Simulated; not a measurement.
TiSi, first-principles data

TiSi:
Space group Pm-3m (No. 221); a = 3.0994 Å, b = 3.0994 Å, c = 3.0994 Å, α = 90.00°, β = 90.00°, γ = 90.00°

```csv
atom,site,symmetry,x,y,z
Ti,1a,m-3m,0.0000,0.0000,0.0000
Si,1b,m-3m,0.5000,0.5000,0.5000
```

Space group Pm-3m (No. 221), CsCl type; conventional cell a = 3.0994 Å, b = 3.0994 Å, c = 3.0994 Å, α = 90.00°, β = 90.00°, γ = 90.00°.

Method: the unnamed program at the r²SCAN level (PAW). The cell and atoms are relaxed at this level. Other levels are named where they apply.

Cell and energy:

```yaml
volume_per_atom: 14.89 Å³
density: 4.24 g/cm³
Formation energy from the elements (no fitted shifts): -0.22 eV/atom
```

Electronic structure:

```yaml
electronic_character: metallic (no gap)
Density of states at the Fermi level: 1.3 states/eV per atom (mean over ±0.08 eV)
```

Mechanics:

```yaml
Bulk modulus (Birch–Murnaghan fit): 133 GPa
Pressure derivative B′: 4.1
Elastic constants (relaxed ions, GPa): C11 = -98.3, C12 = 246, C44 = -170
mechanical_stability: unstable (C has a negative eigenvalue)
```

The cell is a constructed one: a structure type filled with these elements; neither database checked (COD, Materials Project) lists it. COD files the formula under space group No. 25, so this cell is another polymorph or a model. Whether it is the stable phase at ambient conditions was not checked. Symmetry was held in the r²SCAN relaxation. No spin polarisation was allowed. As this level gives no gap, shear constants depend on the k-mesh and smearing (Fermi–Dirac, 0.1 eV here). The references are the lowest solids computed at this level, not always the standard phases.

Potentials: the later of the program's two PAW sets.
